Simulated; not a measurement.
RbVF₃ (cubic perovskite, space group No. 221) under volume change, r²SCAN in a plane-wave PAW code, atoms relaxed at each volume with the cell held cubic.

```
V (Å³/atom)  E − E(relaxed) (meV/atom)  P (GPa)  gap on the k-mesh (eV)
-----------  -------------------------  -------  ----------------------
13.197                            34.2     9.16                    2.99
13.633                            14.3     5.57                    2.90
14.068                             3.4     2.55                    2.83
14.503                             0.0     0.00                    2.77
14.938                             3.0    -2.14                    2.71
15.373                            11.3    -3.95                    2.67
15.808                            24.2    -5.48                    2.64
```

**Question.** What does a third-order Birch–Murnaghan fit give for V₀, B₀ and B′?

**Answer.** V₀ = 14.50 Å³/atom, B₀ = 77.8 GPa, B′ = 4.7.

**Question.** How does the gap respond to pressure near equilibrium?

**Answer.** dE_g/d ln V ≈ -1.9 eV, so dE_g/dP = −(dE_g/d ln V)/B₀ ≈ 24 meV/GPa (for the gap sampled on this mesh).

Space group Pm-3m (cubic perovskite). The first step of the workflow began from a Materials Project structure, measured or hypothetical; the Crystallography Open Database files this formula in space group No. 221, but the cells were not matched. Whether it is the stable phase at ambient conditions was not checked. Symmetry was held in the r²SCAN relaxation, as lowered by the spin order; its stability against distortions is not shown here. Magnetic state: antiferromagnetic, chosen from 3 collinear starts compared on coarse meshes (ties went to the first, and starts can fall back to one state), not a proven ground state. Other orbital occupations within this spin state were not tried. No Hubbard U is applied. Spin–orbit coupling is left out wherever it is not named.

Potentials: the later of the program's two PAW sets.
